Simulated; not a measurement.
**Notes on ThTeO**

```yaml
crystal:
  lattice:
    - [4.13149, 0.00000, 0.00000]
    - [0.00000, 4.13149, 0.00000]
    - [0.00000, 0.00000, 7.55484]
  atoms:
    - { symbol: Th, position: [0.25000, 0.25000, 0.17116] }
    - { symbol: Th, position: [0.75000, 0.75000, 0.82884] }
    - { symbol: Te, position: [0.25000, 0.25000, 0.63421] }
    - { symbol: Te, position: [0.75000, 0.75000, 0.36579] }
    - { symbol: O, position: [0.75000, 0.25000, 0.00000] }
    - { symbol: O, position: [0.25000, 0.75000, 0.00000] }
```

Level: PBEsol, no spin polarisation; 420 eV; 8×8×5 Γ-centred mesh; fermi-dirac occupations (width 0.1 eV); the program, fixed geometry.

**Question.** What is the formation energy?

**Answer.** -2.67 eV an atom against the elements' usual phases (free molecules for gases, crystals otherwise, with no correction for O₂ or N₂), so it is bound against them; other compounds may still compete. Relaxing would lower it.

**Question.** Is there a gap, and of what kind?

**Answer.** The gap is 0.09 eV, direct at the points sampled. A semilocal functional usually gives too small a gap.

**Question.** Which element gives electrons and which takes them?

**Answer.** Bader charges in e: Th +2.28, Te -0.94, O -1.33. In the mean Th gives up most and O takes most.

**Question.** What do density and ELF say about some of the short contacts?

**Answer.** Th–O at 2.44 Å: least valence density 0.45 e/Å³ and ELF 0.24 there. Te–Th at 3.27 Å: least valence density 0.23 e/Å³ and ELF 0.38 there. Te–O at 3.45 Å: least valence density 0.11 e/Å³ and ELF 0.11 there, a closed-shell (ionic or weak) contact. Both are smooth PAW fields, read partly inside the augmentation spheres.

Origin: a database entry at a rescaled volume. Caveats: no spin-orbit coupling, which can shift this gap by tenths of an eV; the gap is not wide against the smearing.

Run time: the run behind this (6 atoms in its input) took 41 s on one thread (processor not recorded). The program was a development build.
